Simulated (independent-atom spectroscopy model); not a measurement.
Calculated for a thin film: kinematic factor at the mean atomic weight, Rutherford cross section in the laboratory frame with L'Ecuyer screening, area = atoms × cross section. Energy loss, isotope splitting and nuclear resonances are left out, resolution is ideal, and atoms about as light as the ion give no peak. Conditions: 2 MeV ⁴He ions, scattering angle 120°.

**Question.** Which composition gives this spectrum?

```csv
energy (keV),relative intensity
1214,2.0
1718,64.5
1840,100.0
```

In this model the signal per atom, relative to the largest, is 0.0392 for the peak at 1214, 0.322 for the peak at 1718, 1.00 for the peak at 1840.

A. Nd₃Mg₂Se₅
B. Nd₂MgSe₂
C. Nd₂MgSe₆
D. Nd₂MgSe₄

**Answer.** D. Assignments: 1214 Mg, 1718 Se, 1840 Nd. Intensity over signal per atom gives Mg 2.0/0.0392 ≈ 50, Se 64.5/0.322 ≈ 200, Nd 100.0/1.00 ≈ 100, in the ratio 1 : 4 : 2.
